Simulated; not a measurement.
## CmSb (zincblende structure)

Computed with an electronic-structure code (plane waves, PAW, 420 eV cutoff): PBE, scalar-relativistic, collinear spin, 10×10×10 k-mesh, Gaussian smearing of 0.05 eV. The datasets are the program's generated set soft_2.

```
Cm Sb
1.0
     0.00000    3.54327    3.54327
     3.54327    0.00000    3.54327
     3.54327    3.54327    0.00000
Cm Sb
1 1
Direct
  0.00000 0.00000 0.00000
  0.25000 0.25000 0.25000
```

This is a trial structure: such lanthanide and actinide compounds mostly take the rock-salt structure.

The geometry is fixed. Moments are started on Cm in several ways. q is the propagation vector of an order in a doubled cell, in units of this cell's reciprocal vectors; doubled cells take an equivalent mesh or are counted from a ferromagnetic run in the same cell, unless said otherwise. Energies count from the first row, the state in which the cell was relaxed.

The starts:
- ferromagnetic
- no spin polarisation
- antiparallel, q = (0, 0, 1/2)
- antiparallel, q = (0, 1/2, 1/2)

Q: Which start ends lowest?

A: Lowest: antiparallel, q = (0, 1/2, 1/2), though «antiparallel, q = (0, 0, 1/2)» and «ferromagnetic» lie within 1.2 meV/atom, too near to part.

```tsv
start	largest typed moment (μB)	ΔE (meV/atom)	gap on the mesh (eV)	P (GPa)	final spin moments (μB)
ferromagnetic	7.45	0.0	0.88	0.0	Cm 6.77
no spin polarisation	0.00	2815.2	metal	-1.6	none
antiparallel, q = (0, 0, 1/2)	7.00	-0.6	1.01	0.0	Cm 6.79, -6.79
antiparallel, q = (0, 1/2, 1/2)	7.00	-1.2	0.81	0.0	Cm 6.79, -6.79
```

The program warned that a state may lie lower still than the lowest row, perhaps of another order.

The row without spin polarisation prices the pairing of the open shell's electrons, not a magnetic ordering energy.

Only orders that fit these small cells were tried, so the real crystal's order may be another.

Hund's first rule gives Cm³⁺ with 7 f electrons 7 unpaired spins, a spin moment of 7 μB; the run has 6.79 μB on Cm (atomic spheres) and 7.18 f electrons on orthogonalised orbitals. The moment is close to the ion's, so in this run the shell is localised and nearly fully polarised.

Semilocal functionals without a U place occupied f levels too high and empty ones too low, so gaps that touch them come out too small. No spin–orbit coupling, a notable omission for heavy elements. Site moments are of spin, integrated over atomic spheres.

The state of the open shells isn't shown to be the lowest.

Time and hardware: 6 of the runs behind this (inputs of 2 to 4 atoms) took 22 s to 1.7 min of wall time each (median 68 s), on 2 threads (processor not recorded). Launch command: `dft run input.yaml --threads 2 --pin off --max-ram 2662MiB --backend cpu --events-out ev --progress --plain --runs-dir out`. The program was a development build.
